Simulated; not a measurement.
Geometry optimisation: input, command and trajectory.

```yaml
crystal:
  lattice:
    - [0.0, 4.0545817316, 4.0545817316]
    - [4.0545817316, 0.0, 4.0545817316]
    - [4.0545817316, 4.0545817316, 0.0]
  atoms:
    - { symbol: K, position: [0.0, 0.0, 0.0] }
    - { symbol: Se, position: [0.5, 0.5, 0.5] }
    - { symbol: Se, position: [0.25, 0.25, 0.25] }
    - { symbol: Se, position: [0.75, 0.75, 0.75] }
basis:
  ecutwfc: 420
kpoints:
  mp_grid: { grid: [4, 4, 4] }
hamiltonian:
  xc: pbe
scf:
  occupations: { method: gaussian, width: 0.1 }
  lower_state_search: "off"
output:
  forces: true
  stress: true
  eigenvalues: true
relax:
  adjacent_minimum: "off"
  f_tol: 0.04
  max_steps: 70
  cell: { stress_tol: 0.4 }
```

```bash
dft run input.yaml --threads 1 --pin off --max-ram 2560MiB --backend cpu --events-out ev --progress --plain --runs-dir out
```

All numbers below come from an electronic-structure code, DFT PBE, scalar-relativistic, plane waves, PAW.

Of 5 frames 5 are shown, positions in Å and forces in eV/Å; the SCF threshold varies from step to step. Steps run on the plane waves of an earlier cell, with a Pulay correction in the pressure. The basis is chosen afresh for the last frame, the zero of the energies, and at times for earlier ones too; energy and pressure step there, also at an unchanged geometry.

```xyz
4
Lattice="0.0000 4.0546 4.0546 4.0546 0.0000 4.0546 4.0546 4.0546 0.0000" Properties=species:S:1:pos:R:3:forces:R:3 pbc="T T T" step=1 free_energy_over_end_meV_per_atom=189.62 pressure_GPa=-5.36
K     0.0000    0.0000    0.0000    0.0000    0.0000    0.0000
Se    4.0546    4.0546    4.0546    0.0000    0.0000    0.0000
Se    2.0273    2.0273    2.0273    0.0000    0.0000    0.0000
Se    6.0819    6.0819    6.0819    0.0000    0.0000    0.0000
4
Lattice="0.0000 3.8596 3.8596 3.8596 0.0000 3.8596 3.8596 3.8596 0.0000" Properties=species:S:1:pos:R:3:forces:R:3 pbc="T T T" step=2 free_energy_over_end_meV_per_atom=53.22 pressure_GPa=-3.83
K     0.0000    0.0000    0.0000    0.0000    0.0000    0.0000
Se    3.8596    3.8596    3.8596    0.0000    0.0000    0.0000
Se    1.9298    1.9298    1.9298    0.0000    0.0000    0.0000
Se    5.7894    5.7894    5.7894    0.0000    0.0000    0.0000
4
Lattice="0.0000 3.6620 3.6620 3.6620 0.0000 3.6620 3.6620 3.6620 0.0000" Properties=species:S:1:pos:R:3:forces:R:3 pbc="T T T" step=3 free_energy_over_end_meV_per_atom=0.15 pressure_GPa=0.49
K     0.0000    0.0000    0.0000    0.0000    0.0000    0.0000
Se    3.6620    3.6620    3.6620    0.0000    0.0000    0.0000
Se    1.8310    1.8310    1.8310    0.0000    0.0000    0.0000
Se    5.4929    5.4929    5.4929    0.0000    0.0000    0.0000
4
Lattice="0.0000 3.6824 3.6824 3.6824 0.0000 3.6824 3.6824 3.6824 0.0000" Properties=species:S:1:pos:R:3:forces:R:3 pbc="T T T" step=4 free_energy_over_end_meV_per_atom=-0.27 pressure_GPa=-0.15
K     0.0000    0.0000    0.0000    0.0000    0.0000    0.0000
Se    3.6824    3.6824    3.6824    0.0000    0.0000    0.0000
Se    1.8412    1.8412    1.8412    0.0000    0.0000    0.0000
Se    5.5236    5.5236    5.5236    0.0000    0.0000    0.0000
4
Lattice="0.0000 3.6824 3.6824 3.6824 0.0000 3.6824 3.6824 3.6824 0.0000" Properties=species:S:1:pos:R:3:forces:R:3 pbc="T T T" step=5 free_energy_over_end_meV_per_atom=0.00 pressure_GPa=-0.15
K     0.0000    0.0000    0.0000    0.0000    0.0000    0.0000
Se    3.6824    3.6824    3.6824    0.0000    0.0000    0.0000
Se    1.8412    1.8412    1.8412    0.0000    0.0000    0.0000
Se    5.5236    5.5236    5.5236    0.0000    0.0000    0.0000
```

The start puts this composition into another compound's structure type, which needn't suit it. At the end the space group is Fm-3m (tolerance 0.05 Å).

It took 10 s on 1 thread of Arm Neoverse V2 (shared host), peak memory 0.37 GiB.

The k mesh is coarse. Spin polarisation was left out, and a magnetic state may lie lower.